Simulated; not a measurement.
Rigid (110) slab of Sn, space group I4/mmm (No. 139):

```
Sn
1.0
     3.41351    0.00000    0.00000
     0.34834    3.39569    0.00000
     0.00000    0.00000   23.86174
Sn
4
Direct
  0.50000 0.50000 0.35622
  0.00000 0.00000 0.45207
  0.50000 0.50000 0.55400
  0.00000 0.00000 0.64422
```

Theory: DFT PBEsol, scalar-relativistic, plane waves, PAW. Settings: cutoff 420 eV, Γ-centred mesh 9×9×1 on the computed 5-atom cell, Gaussian smearing of 0.10 eV; no spin polarisation. A dipole correction removes the field between periodic images along c.

An adatom of Si is held over the places (i/4, j/4) of the 1×1 surface cell, counted from the highest atom (Sn), and only its height relaxes; one adatom per 11.6 Å². 

Heights over the highest slab atom in Å:

| i | j=0 | j=1 | j=2 | j=3 |
| --- | --- | --- | --- | --- |
| 0 | 2.61 | 2.45 | 2.16 | 2.45 |
| 1 | 2.45 | 2.26 | 2.00 | 2.33 |
| 2 | 2.16 | 2.00 | 1.49 | 2.00 |
| 3 | 2.45 | 2.33 | 2.00 | 2.26 |

Task: Among these places, where is the adatom most and least stable, and how far apart in energy?

Result: Lowest at (i, j) = (2, 2); highest at (0, 0), 0.58 eV above. All energies in eV:

```
i j=0   j=1   j=2   j=3
0  0.58  0.50  0.30  0.50
1  0.50  0.40  0.25  0.45
2  0.30  0.25  0.00  0.25
3  0.50  0.45  0.25  0.40
```

The reference crystal is a form of Sn, which isn't its usual structure.

Wall time of the runs, where recorded: PBEsol cell relaxation, 20 s on one thread; PBEsol relaxation (8 runs, 4 to 5 atoms), 35 to 78 s each on 1 to 2 threads. They ran on various Intel Xeon processors. Each time covers all that its run computed. The hosts were shared with other jobs. The program was a development build.
